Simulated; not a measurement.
Input:

Input:
```yaml
crystal:
  lattice:
    - [-1.6085494221, 1.6085494221, 3.9365008132]
    - [1.6085494221, -1.6085494221, 3.9365008132]
    - [1.6085494221, 1.6085494221, -3.9365008132]
  atoms:
    - { symbol: Si, position: [0.6648908683, 0.6648908683, 0.0] }
    - { symbol: Si, position: [0.3351091317, 0.3351091317, 0.0] }
    - { symbol: Mo, position: [0.0, 0.0, 0.0] }
kpoints:
  mp_grid: { grid: [18, 18, 18] }
  band_path:
    path:
      - [[0.0, 0.0, 0.0], [0.0, 0.0, 0.5], [0.25, 0.25, 0.25], [0.0, 0.5, 0.0], [0.0, 0.0, 0.0], [0.5, 0.5, -0.5], [0.2917434304, 0.7082565696, -0.2917434304]]  # Γ-X-P-N-Γ-M-S
      - [[-0.2917434304, 0.2917434304, 0.2917434304], [0.0, 0.0, 0.0]]  # S_0-Γ
      - [[0.0, 0.0, 0.5], [-0.0834868608, 0.0834868608, 0.5]]  # X-R
      - [[0.5, 0.5, -0.0834868608], [0.5, 0.5, -0.5]]  # G-M
    npoints: 12
basis: { xc_grid: 2 }
hamiltonian:
  xc: pbe
  pseudopotentials: { paw: { folder: ./paw }, kind: paw }
scf:
  n_extra_bands: 8
  convergence: { dr2_threshold: 0.0000000001 }
  occupations: { method: gaussian, width: 0.05 }
checkpoint: { write: metal.run }
output:
  forces: true
  stress: true
  eigenvalues: true
  cutoff_correction: 700 eV
  dos:
    e_range: [-15.0, 12.0]
    de: 0.05
    nscf_kmesh: { grid: [27, 27, 27] }
    projected: { site_lists: { cell: [Mo, Si] } }
```

Output (shortened):

```
Pseudopotential: Si, paw, valence charge 4
Pseudopotential: Mo, paw, valence charge 14
Functional definition: PBE
Crystal: 3 atoms, lattice volume = 40.742 Å³
Basis set: ecut = 420 eV, 793 PW (Γ), exchange–correlation on 64×64×64 points (8 copies of the dense FFT grid, shifted against one another)
Bands: 19, of which v1, the nominal top of the filled ones, is band 11 counted from 1 (10 counted from 0)
Symmetry: 16 space group operations
Space group: I4/mmm (ITA 139), of the structure as read, at distance tolerance 3.4e-5 Å
k-points: 480 of 5832
SCF iter   1: F=—  HF=-6230.398504 eV  |F-HF|=—  |Δ(HF+E_count)|=         —  Δρ=9.27e-2  dr2=5.40e0  ethr=3.10e-3  ⟨swp⟩=5.9  Hψ=52777  notcnv=0  defer=69
preconditioner: auto → Kerker (q_TF=auto, 2.462 Å⁻¹)
SCF iter   2: F=—  HF=-6229.212552 eV  |F-HF|=—  |Δ(HF+E_count)|=    1.19e0  Δρ=3.05e-2  dr2=2.80e-1  ethr=3.10e-3  ⟨swp⟩=2.1  Hψ=20671  notcnv=0  defer=963
SCF iter   3: F=—  HF=-6229.172643 eV  |F-HF|=—  |Δ(HF+E_count)|=   3.99e-2  Δρ=1.51e-2  dr2=6.95e-2  ethr=1.27e-3  ⟨swp⟩=2.3  Hψ=12079  notcnv=0  defer=963
SCF iter   4: F=—  HF=-6229.161517 eV  |F-HF|=—  |Δ(HF+E_count)|=   1.11e-2  Δρ=2.53e-3  dr2=2.37e-3  ethr=3.16e-4  ⟨swp⟩=2.8  Hψ=13750  notcnv=0  defer=963
SCF iter   5: F=—  HF=-6229.160864 eV  |F-HF|=—  |Δ(HF+E_count)|=   6.53e-4  Δρ=3.65e-4  dr2=1.09e-4  ethr=1.08e-5  ⟨swp⟩=2.8  Hψ=13176  notcnv=0  defer=963
SCF iter   6: F=—  HF=-6229.160843 eV  |F-HF|=—  |Δ(HF+E_count)|=   2.04e-5  Δρ=3.35e-5  dr2=6.81e-7  ethr=4.95e-7  ⟨swp⟩=1.9  Hψ=9815  notcnv=0  defer=963
SCF iter   7: F=—  HF=-6229.160854 eV  |F-HF|=—  |Δ(HF+E_count)|=   1.07e-5  Δρ=5.94e-6  dr2=1.18e-8  ethr=3.10e-9  ⟨swp⟩=2.3  Hψ=12599  notcnv=0  defer=963
SCF iter   8: F=—  HF=-6229.160854 eV  |F-HF|=—  |Δ(HF+E_count)|=  4.58e-10  Δρ=9.20e-7  dr2=2.47e-10  ethr=5.38e-11  ⟨swp⟩=2.3  Hψ=13053  notcnv=0  defer=963
SCF iter   9: F=-6229.160854 eV  HF=-6229.160854 eV  |F-HF|=3.64e-12  |Δ(HF+E_count)|=  4.18e-11  Δρ=1.74e-7  dr2=1.16e-11  ethr=1.00e-12  ⟨swp⟩=9.8  Hψ=38989  notcnv=0
SCF 1 converged in 9 iterations: F = -6229.160854 eV  dr2 = 1.16e-11
NSCF: frozen V_eff on 112 k-points
NSCF: frozen V_eff on 1470 k-points
SCF converged after 9 iterations
Free energy (F): -6229.160854 eV
Harris-Foulkes:  -6229.160854 eV  (|F-HF|=3.64e-12)
Internal energy: -6229.160549 eV  (E = F + TS)
E sigma→0 (E₀):  -6229.160701 eV
Entropy (-TS):   -0.000305 eV (-0.102 meV/atom)
Estimated correction to a cutoff of 700 eV: -0.002051 eV
Fermi energy:    15.721202 eV
--- Per-component energies (eV) ---
  E_band       = -51.635169
  E_kinetic    = 510.975902
  E_local      = -1138.378185  (includes V_loc(G=0)·N_el)
  E_nonlocal   = 192.322966
  E_hartree    = 433.405388
  E_xc         = -292.887318
  E_vxc        = -320.414591  (∫ρ·V_xc dr)
  E_paw        = -4234.986882  (= ΣΔE_a)
  E_vpaw       = -162.952096  (= ΣTr[D̂ρ^β])
  E_aug_tail   = 0.000123  (compensation charges beyond the density's cutoff)
  E_ewald      = -1699.612543
  E_smearing   = -0.000305  (= −TS)
  E_closure    = 0.000000  (closes the sum)
  Σ components = -6229.160854   (vs F -6229.160854, Δ=0.00e0)
  [band-id]    e_kinetic+e_local+e_nonlocal+2·e_hartree+e_vxc+e_vpaw+e_augmentation_tail = -51.635105   (vs E_band -51.635169, Δ=6.42e-5)
--- Forces (eV/Å), atoms counted from 1 ---
  atom   1  Si     0.00000000     0.00000000     0.00285861
  atom   2  Si     0.00000000     0.00000000    -0.00285861
  atom   3  Mo     0.00000000     0.00000000     0.00000000
  max |Σ_I F_I| component: 4.16e-17 eV/Å
--- Stress (GPa, compression-positive) ---
       -0.013049       0.000000       0.000000
        0.000000      -0.013049       0.000000
        0.000000       0.000000       0.009113
  P = ⅓ Tr σ = -0.0057 GPa (-0.057 kbar)
--- Band table (eV; the first three rows and the last of 480) ---
  k-point 0: bands = ["-45.0167", "-19.1531", "-19.0841", "-19.0841", "2.4014", "9.4138", "12.2993", "12.7312", "13.1365", "13.1365", "16.0760", "18.7957", "18.9718", "19.1914", "19.1914", "19.7468", "20.7679", "20.7679", "26.0157"]
  k-point 1: bands = ["-45.0157", "-19.1516", "-19.0914", "-19.0903", "2.4961", "9.4983", "11.9311", "12.7558", "12.8943", "13.5410", "15.7120", "18.4718", "19.0509", "19.1415", "19.2374", "19.9806", "20.9810", "21.2279", "26.4083"]
  k-point 2: bands = ["-45.0128", "-19.1475", "-19.1119", "-19.1081", "2.7759", "9.7343", "11.4080", "12.3067", "12.8334", "14.1075", "14.8420", "18.0071", "18.9787", "19.3460", "19.3795", "20.2339", "21.7535", "22.1152", "25.5778"]
  k-point 479: bands = ["-45.0162", "-19.1758", "-19.0858", "-19.0858", "4.2745", "5.6874", "12.2664", "13.5732", "15.1523", "15.1523", "15.2370", "15.2370", "16.2061", "20.4136", "20.7062", "21.7492", "23.8672", "24.6830", "24.6830"]
```

Cost: around 70 core-seconds (rough) on shared cores.

The PBE relaxation kept the symmetry of its start. No spin polarisation was allowed. Scalar-relativistic: spin–orbit coupling is off unless named, which matters more the heavier the elements.

Potentials: the earlier of the program's two PAW sets.

The program is a plane-wave DFT code.
